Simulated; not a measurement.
CsCl (rock salt, Fm-3m) under volume change, PBE (plane waves, PAW), scaled uniformly.

```csv
V (Å³/atom),E − E(relaxed) (meV/atom),P (GPa),gap on the k-mesh (eV)
40.317,16.6,1.47,5.09
41.646,[?],[?],[?]
42.975,1.6,0.40,4.93
44.304,0.0,0.00,4.84
45.634,1.4,-0.33,4.76
46.963,[?],[?],[?]
48.292,11.5,-0.85,4.60
```

Task: What belongs in the gaps?

Result: 
- 41.646, E − E(relaxed) (meV/atom): 6.9
- 41.646, P (GPa): 0.89
- 41.646, gap on the k-mesh (eV): 5.01
- 46.963, E − E(relaxed) (meV/atom): 5.4
- 46.963, P (GPa): -0.61
- 46.963, gap on the k-mesh (eV): 4.68

Task: What does a third-order Birch–Murnaghan fit give for V₀, B₀ and B′?

Result: V₀ = 44.30 Å³/atom, B₀ = 12.2 GPa, B′ = 5.1.

Task: How does the gap respond to pressure near equilibrium?

Result: dE_g/d ln V ≈ -2.8 eV, so dE_g/dP = −(dE_g/d ln V)/B₀ ≈ 230 meV/GPa (for the gap sampled on this mesh).

The workflow started from a Materials Project entry (that database holds measured and hypothetical structures alike); the Crystallography Open Database files this formula in space group No. 225, but the cells were not matched. It is not the phase usual at ambient conditions (space group No. 221). The cell was relaxed with PBE under the symmetry of its start; phonons on a q-mesh show no instability. Spin–orbit coupling is left out wherever it is not named.

Potentials: the later of the program's two PAW sets.
